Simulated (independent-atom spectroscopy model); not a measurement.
# X-ray reflectivity of ZrN / Ag / Pt / GaP / GaN

Simulated: specular X-ray reflectivity by Parratt recursion with Névot-Croce roughness and Henke factors; no beam divergence or background; θ is the grazing angle of incidence, not 2θ. Photon energy 10000 eV; layers from the top.

| layer | density (g/cm³) | thickness (nm) | roughness of its top (nm) |
| --- | --- | --- | --- |
| ZrN | 6.96 | 5.44 | 0.57 |
| Ag | 10.05 | 45.1 | 0.17 |
| Pt | 21.04 | 6.2 | 0.59 |
| GaP | 3.91 | 12 | 0.4 |
| GaN | 6.15 | substrate | 0.69 |

```
θ (°)  log₁₀ R
 0.06    -0.01
 0.07    -0.01
 0.08    -0.01
 0.09    -0.01
  0.1    -0.01
 0.11    -0.01
 0.12    -0.01
 0.13    -0.02
 0.14    -0.02
 0.15    -0.02
 0.16    -0.02
 0.17    -0.02
 0.18    -0.02
 0.19    -0.03
  0.2    -0.03
 0.21    -0.03
 0.22    -0.03
 0.23    -0.04
 0.24    -0.04
 0.25    -0.04
 0.26    -0.05
 0.27    -0.06
 0.28    -0.06
 0.29    -0.07
  0.3    -0.09
 0.31    -0.11
 0.32    -0.14
 0.33    -0.19
 0.34    -0.31
 0.35    -0.56
 0.36    -0.80
 0.37    -1.40
 0.38    -1.08
 0.39    -1.37
  0.4    -2.48
 0.41    -1.29
 0.42    -1.28
 0.43    -1.62
 0.44    -1.39
 0.45    -1.22
```

The reflectivity stays below one half from 0.34° on. Away from its ends the grid shows 3 minima deeper than 0.02 in log₁₀ R, and log₁₀ R is -1.2 at 0.45°.
